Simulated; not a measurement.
Relaxed-ion elastic tensor of Be$_{2}$C (fluorite or antifluorite type, Fm-3m) in GPa (Voigt order), the unnamed program at the r²SCAN level (PAW); density 2.47 g/cm³, 6.72 Å³ per atom.

```
606  7.4  7.4  0.0  0.0  0.0
7.4  606  7.4  0.0  0.0  0.0
7.4  7.4  606  0.0  0.0  0.0
0.0  0.0  0.0  211  0.0  0.0
0.0  0.0  0.0  0.0  211  0.0
0.0  0.0  0.0  0.0  0.0  211
```

### Question
Is the crystal mechanically stable?

### Answer
Yes: the smallest eigenvalue of C is 211 GPa.

### Question
Work out the Voigt, Reuss and Hill averages.

### Answer
K_V = 207, K_R = 207, K_H = 207; G_V = 246, G_R = 239, G_H = 243 GPa.

### Question
Give Young's modulus, Poisson's ratio, Pugh's ratio and the universal anisotropy index.

### Answer
E = 9KG/(3K + G) = 524 GPa; ν = 0.08; K/G = 0.85 (brittle by the Pugh limit of 1.75); A_U = 5G_V/G_R + K_V/K_R − 6 = 0.15.

### Question
Estimate the sound speeds and the Debye temperature.

### Answer
v_l = √((K + 4G/3)/ρ) = 14600 m/s, v_t = √(G/ρ) = 9910 m/s, mean 10800 m/s; Θ = (h/k)(3n/4πV)^(1/3) v_m = 1710 K.

### Question
Give the Zener ratio and Young's modulus along [100], [110] and [111].

### Answer
A = 2C44/(C11 − C12) = 0.71; 1/E = S11 − 2(S11 − S12 − S44/2)Γ with Γ = 0, 1/4, 1/3 gives 606, 500, 472 GPa.

### Question
Solve the Christoffel equation for the three sound speeds along [100], [110], [111].

### Answer
Eigenvalues of C_ijkl n_j n_l equal ρv². In km/s, slowest first: [100] 9.24, 9.24, 15.65; [110] 9.24, 11.00, 14.47; [111] 10.45, 10.45, 14.05.

Symmetry was held in the r²SCAN relaxation; phonons on a q-mesh show no instability.

Potentials: the later of the program's two PAW sets.
